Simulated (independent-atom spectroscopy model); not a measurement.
**Ho₇Rh₃: ion backscattering**

Material: Ho₇Rh₃, density 9.711 g/cm³ (from a DFT-relaxed cell). Calculated for a thin film: kinematic factor at the mean atomic weight, Rutherford cross section in the laboratory frame with L'Ecuyer screening, area = atoms × cross section. Energy loss, isotope splitting and nuclear resonances are left out, resolution is ideal, and atoms about as light as the ion give no peak.

Input settings:

```yaml
task: "rbs"
elements: ["Ho", "Rh"]
counts: [7, 3]
density: 9.711   # g/cm^3
ion: "He"
ion_energy: 2.3   # MeV
scattering_angle: 170   # deg
```

Conditions: 2.3 MeV ⁴He ions, scattering angle 170°.

| energy (keV) | assignment | relative intensity | kinematic factor | cross section (b/sr) |
| --- | --- | --- | --- | --- |
| 1971 | Rh | 19.4 | 0.8569 | 1.99 |
| 2089 | Ho | 100.0 | 0.9081 | 4.41 |

Task: How do the shares of the listed intensity compare with the atomic fractions?

Result: Ho: 83.8 % of the intensity, 70.0 % of the atoms; Rh: 16.2 % of the intensity, 30.0 % of the atoms. The Rutherford cross section grows roughly as Z².
